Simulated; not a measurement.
CdTe (P6_422), relaxed with r²SCAN (plane waves, PAW): a = 4.5621 Å, b = 4.5621 Å, c = 10.4696 Å, α = 90.00°, β = 90.00°, γ = 120.00°.

| Quantity | Value |
|---|---|
| gap (eV) | 0.59 |

Question: The same phase is relaxed and computed with HSE06 in the same code. What are the cell and these values now?

Answer: a = b = 4.570 Å, c = 10.421 Å, α = β = 90.00°, γ = 120.00°.

* **gap (eV)**: 0.86

Not the usual ambient phase: CdTe, P6_422 (Cd on 3c, Te on 3d). All cells were relaxed under the symmetry of their starts (and spin orders); stability against distortions was not tested throughout. Scalar-relativistic: spin–orbit coupling is off unless named, which matters more the heavier the elements.

Potentials: the earlier of the program's two PAW sets. The files were generated under PBE; for other functionals the program regenerates the frozen cores, and for LDA and PBEsol the local potential too.

The program is a plane-wave DFT code.
